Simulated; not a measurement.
ZrIr$_{3}$:
```
ZrIr3
1.0
   -1.96915     1.96915     3.95632
    1.96915    -1.96915     3.95632
    1.96915     1.96915    -3.95632
Ir Zr
3 1
Direct
  0.50000   0.50000   0.00000
  0.75000   0.25000   0.50000
  0.25000   0.75000   0.50000
  0.00000   0.00000   0.00000
```

Relaxed with PBEsol. Special points in fractions of this cell's reciprocal vectors: Γ (0.000, 0.000, 0.000); X (0.000, 0.000, 0.500); P (0.250, 0.250, 0.250); N (0.000, 0.500, 0.000); M (0.500, 0.500, -0.500); S (0.312, 0.688, -0.312); S0 (-0.312, 0.312, 0.312); R (-0.124, 0.124, 0.500); G (0.500, 0.500, -0.124).

### Question
List the band energies nearest the Fermi level at these points for plane-wave PAW PBEsol.

### Answer
In eV from the Fermi level; about four levels below and three above (degenerate sets whole), none deeper than 8.9 eV; points with the same levels are listed once.

```tsv
k	below	above
Γ	-1.79 -1.79 -1.42 -0.91	0.05 1.80 2.41
X	-1.73 -1.70 -0.84 -0.32	0.39 0.44 0.90
P	-1.26 -1.19 -1.19 -1.13	0.28 2.57 2.57
N	-2.18 -1.34 -1.21 -1.12	0.28 0.52 1.10
M	-1.23 -1.23 -1.22 -0.10 -0.10	0.27 0.77 1.80
S	-1.45 -1.13 -1.01 -0.17	0.38 1.00 2.13
R	-1.28 -0.61 -0.21 -0.07	0.09 0.68 3.19
```

Space group I4/mmm. A made-up cell: these elements were put on the sites of a structure type; neither database checked (COD, Materials Project) lists it. COD files the formula under space group No. 221. Its standing as an ambient phase is unchecked. The PBEsol relaxation kept the symmetry of its start; its stability against distortions is not shown here. The run is not spin-polarised. Scalar-relativistic: spin–orbit coupling is off unless named, which matters more the heavier the elements.

Potentials: the earlier of the program's two PAW sets. The files were generated under PBE; for other functionals the program regenerates the frozen cores, and for LDA and PBEsol the local potential too.
